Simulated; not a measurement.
Notes on YbBi

```yaml
crystal:
  lattice:
    - [3.69721, 0.00000, 0.00000]
    - [0.00000, 3.69721, 0.00000]
    - [0.00000, 0.00000, 3.69721]
  atoms:
    - { symbol: Bi, position: [0.00000, 0.00000, 0.00000] }
    - { symbol: Yb, position: [0.50000, 0.50000, 0.50000] }
```

The numbers come from plane-wave PAW DFT: PBE, no spin polarisation, 420 eV, 6×6×6 Γ-centred k points, fermi-dirac occupations (width 0.1 eV). Nothing was relaxed.

(1) Is there a gap?

(2) Is it stable against the elements?

(3) Are the atoms at rest?

(4) What do density and ELF say about some of the short contacts?

(5) Is the cell too large or too small?

(6) Give the Bader charges.

Origin: a known structure type with other elements, at an estimated volume, so it need not be a known compound. Caveats: no spin polarisation, so a magnetic state may lie lower; f levels without a U or exact exchange are poorly placed.

## Answers

(1) It is a metal, with about 2.5 states/eV a cell as the mean within 0.25 eV of the Fermi level, mostly Yb f (37 %), Bi p (31 %) and Yb d (27 %).

(2) -0.49 eV an atom against the elements' usual phases (free molecules for gases, crystals otherwise, with no correction for O₂ or N₂), so it is bound against them; other compounds may still compete. Relaxing would lower it.

(3) The forces vanish by the symmetry of the sites.

(4) Bi–Yb at 3.20 Å: least valence density 0.17 e/Å³ and ELF 0.15 there. Bi–Bi at 3.70 Å: least valence density 0.13 e/Å³ and ELF 0.26 there. Yb–Yb at 3.70 Å: least valence density 0.08 e/Å³ and ELF 0.11 there. Both are smooth PAW fields, read partly inside the augmentation spheres.

(5) The pressure is 11.8 GPa (compression positive), so with the atoms held at these fractions the cell would first expand.

(6) Bader charges in e: Yb +1.17, Bi -1.17. In the mean Yb gives up most and Bi takes most.

The run behind this (2 atoms in its input) took 7.9 s (wall time) on one thread (processor not recorded). The program was a development build.
